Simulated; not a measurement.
Problem. Tc (hcp (Mg type), P6_3/mmc) is relaxed with PBEsol in a plane-wave PAW code. What lattice parameters of the conventional cell result?

Solution. a = 2.724 Å, c = 4.358 Å.

The cell was relaxed with PBEsol under the symmetry of its start. The run is not spin-polarised. Axis ratios of metals converge slowly with the k-mesh, so a and c are less sure than the volume.

Potentials: the earlier of the program's two PAW sets. The files were generated under PBE; for other functionals the program regenerates the frozen cores, and for LDA and PBEsol the local potential too.
